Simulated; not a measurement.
C in space group P6_3/mmc (No. 194; C on 6h) under volume change, plane-wave PAW PBE, shape and atoms relaxed at each volume.

```json
[
 {"V (Å³/atom)": "6.601", "E − E(relaxed) (meV/atom)": "(withheld)", "P (GPa)": "(withheld)", "gap on the k-mesh (eV)": "(withheld)"},
 {"V (Å³/atom)": "6.818", "E − E(relaxed) (meV/atom)": "(withheld)", "P (GPa)": "(withheld)", "gap on the k-mesh (eV)": "(withheld)"},
 {"V (Å³/atom)": "7.036", "E − E(relaxed) (meV/atom)": "6.7", "P (GPa)": "10.16", "gap on the k-mesh (eV)": "2.29"},
 {"V (Å³/atom)": "7.254", "E − E(relaxed) (meV/atom)": "0.0", "P (GPa)": "0.00", "gap on the k-mesh (eV)": "2.27"},
 {"V (Å³/atom)": "7.471", "E − E(relaxed) (meV/atom)": "6.1", "P (GPa)": "-8.84", "gap on the k-mesh (eV)": "2.25"},
 {"V (Å³/atom)": "7.689", "E − E(relaxed) (meV/atom)": "23.5", "P (GPa)": "-16.54", "gap on the k-mesh (eV)": "2.23"},
 {"V (Å³/atom)": "7.906", "E − E(relaxed) (meV/atom)": "50.6", "P (GPa)": "-23.23", "gap on the k-mesh (eV)": "2.22"}
]
```

**Question.** Some entries are withheld; supply them.

**Answer.** 
- 6.818, E − E(relaxed) (meV/atom): 28.3
- 6.818, P (GPa): 21.82
- 6.818, gap on the k-mesh (eV): 2.32
- 6.601, E − E(relaxed) (meV/atom): 66.8
- 6.601, P (GPa): 35.22
- 6.601, gap on the k-mesh (eV): 2.35

**Question.** What does a third-order Birch–Murnaghan fit give for V₀, B₀ and B′?

**Answer.** V₀ = 7.25 Å³/atom, B₀ = 315 GPa, B′ = 3.6.

**Question.** How does the gap respond to pressure near equilibrium?

**Answer.** dE_g/d ln V ≈ -0.7 eV, so dE_g/dP = −(dE_g/d ln V)/B₀ ≈ 2.2 meV/GPa (for the gap sampled on this mesh).

The structure is hypothetical: a framework of fourfold-coordinated carbon with three-membered rings, neither graphite nor lonsdaleite, which share this space group. Symmetry was held in the PBE relaxation; whether a distortion lowers the energy is not shown.

Potentials: the earlier of the program's two PAW sets.
